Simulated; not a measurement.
Ru:
```yaml
crystal:
  lattice:
    - [3.96120, 0.00000, 0.00000]
    - [-1.98060, 3.43050, 0.00000]
    - [0.00000, 0.00000, 26.00000]
  atoms:
    - { symbol: Ru, position: [0.33333, 0.66667, 0.50000] }
    - { symbol: Ru, position: [0.66667, 0.33333, 0.50000] }
```
The layer is periodic in x and y and isolated along z.

In-plane strain on the PBE-relaxed layer, atoms relaxed; DFT-PBE with PAW potentials. Strained cells keep their symmetry and size, so buckling under compression is not allowed; words on stability below refer to the unstrained layer.

```tsv
strain x / y (%)	ΔE (meV/atom)	tension xx (N/m)	tension yy (N/m)	work function (eV)
-4 / -4	128.1	-8.45	-8.45	5.65
-2 / -2	29.8	-3.71	-3.71	5.65
-1 / 0	2.0	-0.92	-0.76	5.64
0 / 0	0.0	0.00	0.00	5.64
1 / 0	___	___	___	___
2 / 2	25.6	2.85	2.85	5.63
4 / 4	___	___	___	___
```

Task: Fill in the missing entries.

Result: 
- 4 / 4, ΔE (meV/atom): 95.4
- 4 / 4, tension xx (N/m): 5.02
- 4 / 4, tension yy (N/m): 5.02
- 4 / 4, work function (eV): 5.62
- 1 / 0, ΔE (meV/atom): 1.8
- 1 / 0, tension xx (N/m): 0.86
- 1 / 0, tension yy (N/m): 0.71
- 1 / 0, work function (eV): 5.64

Space group P6/mmm (flat honeycomb-type). The layer was typed in or built on a layer type; whether it exists free-standing was not checked. It is flat by the symmetry kept. The PBE relaxation kept the symmetry of its start. At this level the flat layer is dynamically unstable (imaginary phonons). The workflow began spin-polarised and lost its moments.

Potentials: the later of the program's two PAW sets.
